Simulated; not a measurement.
## rocksalt-structured AcBi

The computed numbers are results of PBEsol, scalar-relativistic (no spin polarisation) in a plane-wave PAW code at 600 eV, Γ-centred 8×8×8 mesh, 0.05 eV Gaussian smearing. The datasets are the program's generated set soft_2.

Space group Fm-3m (No. 225). a = 6.800 Å, b = 6.800 Å, c = 6.800 Å, α = 90.00°, β = 90.00°, γ = 90.00°
```csv
atom,site,symmetry,x,y,z
Ac,4b,m-3m,0.5000,0.0000,0.0000
Bi,4a,m-3m,0.0000,0.0000,0.0000
```

The structure was built from a prototype; whether the compound forms in it isn't claimed.

The run used a cell of 2 atoms; the mesh refers to it.

| Quantity | Value |
| --- | --- |
| Volume | 39.30 Å³/atom |
| Band gap | zero (metallic) |
| Density of states at the Fermi level | 0.07 states/(eV·atom) (so small a value isn't resolved on this mesh) |
| f electrons (orthogonalised atomic orbitals) | Ac 0.37 |
| Formation energy from the elements (0 K, uncorrected) | -1.02 eV/atom |
| Bulk modulus (Birch–Murnaghan) | 48 GPa |
| Pressure derivative B0′ | 3.9 |

Formal charges Ac³⁺, Bi³⁻ balance and leave closed shells on every ion, yet the run finds no gap: the anions' valence bands overlap the cations' empty bands by 0.4 eV on the mesh. A better functional would shrink the overlap, but with one this large it would likely leave a semimetal or metal.

For elements this heavy, spin–orbit coupling would shift levels and gaps; it isn't included here.

Cost: 5 of the runs behind this (PBEsol single point; inputs of 2 atoms) took 3 to 8.8 s of wall time each (median 3.1 s), on 4 threads (processor not recorded). The program was a development build.
